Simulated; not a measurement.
BaTiO$_{3}$ in space group P4mm (No. 99; Ba on 1b, Ti on 1a, O on 2c, O on 1a) at seven volumes, LDA in a plane-wave PAW code, shape and atoms relaxed at each from the tetragonal structure. At the two smallest volumes the crystal relaxed to cubic Pm-3m; at the others it stayed tetragonal. One row is withheld.

```csv
V (Å³/atom),P (GPa)
11.155,21.04
11.523,12.40
11.891,5.29
12.259,0.00
12.626,-3.96
12.994,-6.75
13.362,?
```

Question: Fit the shown pressures and predict the withheld one.

Answer: P = (3/2)B₀(x^(7/2) − x^(5/2))[1 + (3/4)(B′ − 4)(x − 1)] with x = (V₀/V)^(2/3). Least squares on the six rows gives V₀ = 12.264 Å³/atom, B₀ = 152 GPa, B′ = 8.41. At V = 13.362, x = 0.9444 and P = -8.96 GPa. The run itself gave -8.35 GPa. The fit spans the change from cubic to tetragonal, so its B₀ and B′ are effective parameters of the whole curve, not properties of one phase.

Symmetry was held in the LDA relaxation. At this level the phase is dynamically unstable (imaginary phonons). No spin polarisation was allowed. Scalar-relativistic: spin–orbit coupling is off unless named, which matters more the heavier the elements.

Potentials: the earlier of the program's two PAW sets. The files were generated under PBE; for other functionals the program regenerates the frozen cores, and for LDA and PBEsol the local potential too.
